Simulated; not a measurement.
Values for one crystal, relaxed and computed with an electronic-structure code at the PBE level (PAW); other levels are named.

* **Volume per atom**: 19.25 Å³
* **Electronic character**: metallic (no gap)
* **Density of states at the Fermi level**: 0.32 states/eV per atom (mean over ±0.08 eV)
* **Pressure derivative B′**: 4.1
* **Formation energy from the elements (no fitted shifts)**: 0.15 eV/atom
* **Bulk modulus (Birch–Murnaghan fit)**: 66.8 GPa
* **Gap with spin–orbit coupling**: none (metallic)

**Question.** Which compound is it?
A. CdTe, P4_2/mmc (Cd on 2c, Te on 2e)
B. FeO, rock salt
C. BeTe, rock salt
D. MnGe, rock salt

**Answer.** C, BeTe, rock salt

Space group Fm-3m (rock salt). The start of the workflow was typed in or built on a structure type; neither database checked (COD, Materials Project) lists it. COD files the formula under space group No. 216, so this cell is another polymorph or a model. Its standing as an ambient phase is unchecked. Symmetry was held in the PBE relaxation; its stability against distortions is not shown here. Its formation energy is positive at this level, so the cell may be metastable or incomplete. The references are the lowest solids computed at this level, not always the standard phases. Scalar-relativistic: spin–orbit coupling is off unless named, which matters more the heavier the elements.

Potentials: the later of the program's two PAW sets.
